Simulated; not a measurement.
The cell whose phonons are given is a generated cell of CdAu: the first start was made by placing the elements on the sites of a structure type, and the end was not matched to a known phase here, so it may be hypothetical.

Phonons of a relaxed structure of CdAu by density-functional perturbation theory (low response-accuracy setting, no LO–TO term) at Γ and zone-boundary points with q components 0 or ½ of the primitive reciprocal vectors. Computed with PBE (plane waves to 420 eV, PAW, scalar-relativistic). Γ-centred k-mesh 16×16×10, Fermi–Dirac smearing 0.05 eV. The values are rounded to 5 cm⁻¹; in metals and narrow-gap cells they move by 10 % and more with mesh and smearing.

```yaml
crystal:
  lattice:
    - [1.55934, -5.55105, 0.00000]
    - [1.55934, 5.55105, 0.00000]
    - [0.00000, 0.00000, 4.59198]
  atoms:
    - { symbol: Au, position: [0.57988, 0.42012, 0.75000] }
    - { symbol: Au, position: [0.42012, 0.57988, 0.25000] }
    - { symbol: Cd, position: [0.83972, 0.16028, 0.75000] }
    - { symbol: Cd, position: [0.16028, 0.83972, 0.25000] }
```

Space group Cmcm (No. 63).

| q | wavenumbers (cm⁻¹; i marks imaginary) |
|---|---|
| Γ | 0 (×3), 40, 55, 65, 75, 80, 110, 115, 120, 140 |
| S (½, 0, 0) | 30, 60 (×2), 70, 75, 95 (×3), 100, 105, 125, 130 |
| Y (½, ½, 0) | 20 (×2), 35, 50, 70, 75, 85 (×2), 100 (×2), 125, 135 |
| Z (0, 0, ½) | 45 (×4), 65 (×2), 75 (×2), 110 (×2), 130 (×2) |

No instability shows at these points (nothing beyond 15i cm⁻¹, the threshold used here). Other wavevectors were not sampled, so this does not prove stability.

No spin polarisation in the result.
